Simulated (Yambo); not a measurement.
```xyz
2
Lattice="2.1061 1.2160 3.4413 -2.1061 1.2160 3.4413 0.0000 -2.4319 3.4413" Properties=species:S:1:pos:R:3 pbc="T T T"
S      0.0000     0.0000     5.4186
Pb     0.0000     0.0000     0.2017
```

Workflow: norm-conserving PBE (stringent potentials; Quantum ESPRESSO, 88 Ry, no spin-orbit coupling), then G0W0 in Yambo (4×4×4 Γ-centred k mesh, bands 5 to 233 and a 15 Ry block in the screening, 233 bands in G with the Bruneval-Gonze terminator, plasmon pole fitted at 27.2 eV).

Give the PBE and G0W0 gaps between the band edges found on this mesh, and say where the edges lie.

Edges: L → L. PBE: 0.43 eV; G0W0: 0.75 eV. Convergence of the G0W0 settings was not tested. Spin-orbit coupling is left out; with 6p states at a band edge it can lower the gap by many tenths of an eV, most of a small gap.

Geometry strained from the cell relaxed with PBEsol, atoms relaxed again.

This is not the ordinary phase of the substance; no match was found in the copy of COD used, and its stability was not checked.
